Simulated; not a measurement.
Ge2Pd in space group P6/mmm (No. 191; Pd on 1a, Ge on 2d) at seven volumes, PBE (plane waves, PAW), shape and atoms relaxed at each. One row is withheld.

```tsv
V (Å³/atom)	P (GPa)
15.724	11.08
16.243	6.72
16.761	?
17.280	0.00
17.798	-2.41
18.316	-4.53
18.835	-6.30
```

Task: Fit the shown pressures and predict the withheld one.

Result: P = (3/2)B₀(x^(7/2) − x^(5/2))[1 + (3/4)(B′ − 4)(x − 1)] with x = (V₀/V)^(2/3). Least squares on the six rows gives V₀ = 17.290 Å³/atom, B₀ = 91.4 GPa, B′ = 5.14. At V = 16.761, x = 1.0209 and P = 3.08 GPa. The run itself gave 3.07 GPa.

A made-up cell: these elements were put on the sites of a structure type; neither database checked (COD, Materials Project) lists it. Whether it is the stable phase at ambient conditions was not checked. Symmetry was held in the PBE relaxation; whether a distortion lowers the energy is not shown. The run is not spin-polarised.

Potentials: the later of the program's two PAW sets.
